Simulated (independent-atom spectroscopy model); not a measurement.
# Angle-resolved photoemission from 2.5 nm W on Si

Simulated: angle-resolved photoelectron peak ratio of a uniform film on a substrate, with effective attenuation lengths from TPP-2M inelastic mean free paths (nominal band gaps) corrected for elastic scattering by the single-scattering albedo, Dirac-Hartree-Slater cross sections, magic-angle geometry in the dipole approximation. Angles are from the surface normal. Film W (18.83 g/cm³) on Si (2.33 g/cm³), photon energy 5414.7 eV, peaks W 3d5/2 (film) and Si 1s (substrate).

Attenuation lengths: 3.18 nm for the film peak in the film, 3.16 nm for the substrate peak in the film and 6.42 nm in the substrate.

The ratio is R = R∞·[1 − exp(−d/(L_f cos θ))]/exp(−d/(L_s cos θ)), with L_f and L_s the first two lengths and R∞ = 2.275 the ratio of the bulk signals, which holds the third.

```
emission angle (°)  film/substrate ratio
                 0                  2.73
                10                  2.79
                20                  2.99
                30                  3.38
                40                  4.10
                45                  4.67
                50                  5.50
                55                  6.74
```
